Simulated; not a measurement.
Lu₂MnS₄ (spinel, space group No. 227) at seven volumes, DFT-PBEsol with PAW potentials, the cubic cell held fixed and the atoms relaxed at each. One row is withheld.

| V (Å³/atom) | P (GPa) | gap on the k-mesh (eV) |
|---|---|---|
| 20.196 | 8.23 | 0.16 |
| 20.862 | 5.04 | 0.36 |
| 21.528 | 2.32 | 0.52 |
| 22.194 | 0.00 | 0.66 |
| 22.860 | ? | ? |
| 23.525 | -3.71 | 0.92 |
| 24.191 | -5.18 | 1.02 |

**Question.** Fit the shown pressures and predict the withheld one.

**Answer.** P = (3/2)B₀(x^(7/2) − x^(5/2))[1 + (3/4)(B′ − 4)(x − 1)] with x = (V₀/V)^(2/3). Least squares on the six rows gives V₀ = 22.192 Å³/atom, B₀ = 71.8 GPa, B′ = 4.14. At V = 22.860, x = 0.9804 and P = -2.00 GPa. The run itself gave -1.98 GPa.

**Question.** Do the same for the gap.

**Answer.** A parabola in y = ln(V/V₀) gives E_g = 0.67 + (4.7)y + (-7)y² eV; at y = 0.0297 that is 0.80 eV. The run gave 0.80 eV.

Space group Fd-3m (spinel). The workflow started from an entry of the Crystallography Open Database (COD). Whether it is the stable phase at ambient conditions was not checked. The cell was relaxed with PBEsol under the symmetry of its start; whether a distortion lowers the energy is not shown. Spin order of the final state: ferromagnetic, which is not the ground state: on a coarser mesh, an antiferromagnetic start (alternate Mn sites) came out slightly lower in energy. The gaps and pressures here are those of the ferromagnetic state. The program gave a warning on the electronic state, which may not be the lowest. No Hubbard U is applied. Scalar-relativistic: spin–orbit coupling is off unless named, which matters more the heavier the elements.

Potentials: the later of the program's two PAW sets.
